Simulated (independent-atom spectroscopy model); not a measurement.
# Photoelectron survey of InNi₂SbO₆

Material: InNi₂SbO₆, density 6.504 g/cm³ (from a DFT-relaxed cell). Simulated survey. Each area is atoms × Dirac-Hartree-Slater cross section × dipole angular factor (unpolarised light) × TPP-2M mean free path, with flat transmission and tabulated elemental binding energies, so there are no chemical shifts. The TPP-2M gap parameter is set to 0, which shortens the paths if the solid is an insulator. Listed are full shells bound by more than 14 eV, with kinetic energy above 150 eV and area above 1 % of the strongest (a doublet is listed only if both partners pass the cuts on binding and kinetic energy, and then whole if its stronger partner passes 1 %); Auger lines and the 2s levels of N, O and F are left out, and shallow levels are bands in real solids.

Conditions: photon energy 1486.7 eV, 54.7° between source and analyser.

Peaks as binding energy (eV) (assignment, relative intensity): 16.9 (In 4d5/2, 8.8), 17.7 (In 4d3/2, 6.1), 32.1 (Sb 4d5/2, 12.1), 33.3 (Sb 4d3/2, 8.4), 66.2 (Ni 3p3/2, 18.6), 68.0 (Ni 3p1/2, 9.7), 73.5 (In 4p, 15.6), 95.6 (Sb 4p, 18.1), 110.8 (Ni 3s, 11.2), 122.9 (In 4s, 4.6), 153.2 (Sb 4s, 5.2), 443.9 (In 3d5/2, 66.6), 451.4 (In 3d3/2, 45.8), 528.2 (Sb 3d5/2, 76.7), 532.0 (O 1s, 83.2), 537.5 (Sb 3d3/2, 52.7), 665.3 (In 3p3/2, 38.5), 703.2 (In 3p1/2, 18.3), 766.4 (Sb 3p3/2, 38.3), 812.7 (Sb 3p1/2, 17.7), 827.2 (In 3s, 11.8), 852.7 (Ni 2p3/2, 100.0), 870.0 (Ni 2p1/2, 50.7), 940.0 (Sb 3s, 10.9), 1008.6 (Ni 2s, 30.3).
